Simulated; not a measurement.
MgO (space group Pm-3n)

```cif
data_Mg6O6
_chemical_formula_sum 'Mg6 O6'
_space_group_name_H-M_alt 'Pm-3n'
_space_group_IT_number 223
_space_group_name_Hall '-P 4n 2 3'
_cell_length_a 5.59041
_cell_length_b 5.59041
_cell_length_c 5.59041
_cell_angle_alpha 90.000
_cell_angle_beta 90.000
_cell_angle_gamma 90.000
loop_
_atom_site_label
_atom_site_type_symbol
_atom_site_symmetry_multiplicity
_atom_site_Wyckoff_symbol
_atom_site_fract_x
_atom_site_fract_y
_atom_site_fract_z
_atom_site_occupancy
Mg1 Mg 6 c 0.00000 0.50000 0.25000 1
O1 O 6 d 0.00000 0.25000 0.50000 1
```

The volume is varied about the relaxed value V₀ at fixed cell shape. Symmetry pins the atoms to their sites.

Calculation: PBEsol (plane waves to 420 eV, PAW, scalar-relativistic). k mesh 5×5×5 (Γ-centred), Fermi-Dirac smearing 0.05 eV. The energy includes the smearing's −TS. MgO was relaxed with its symmetry unable to fall. This structure of MgO comes from the Materials Project and wasn't matched to a measured cell, so whether it has been observed is unchecked; the measured ambient cells at hand have space group No. 225. ΔE is measured from the relaxed starting cell.

```csv
V (Å³/atom),ΔE (meV/atom)
13.104,52.4
13.346,35.3
13.589,21.9
13.832,12.0
14.074,5.2
14.317,1.2
14.560,0.0
14.802,1.2
15.045,4.6
15.288,10.2
15.530,17.6
15.773,26.7
16.016,37.5
```

Q: What is the fitted pressure derivative B₀′?

A: 4.0.

Q: What bulk modulus B₀ follows from a third-order Birch-Murnaghan fit?

A: 96.8 GPa. Check by three points about V = 14.560 Å³/atom, step 0.243: d²E/dV² ≈ (1.2 − 2·0.0 + 1.2) meV / 0.243² = 0.0407 eV/Å⁶, and V·d²E/dV² × 160.2 = 95.0 GPa.

(Under strain, the slope of the energy per volume gives the stress and its curvature an elastic modulus.)
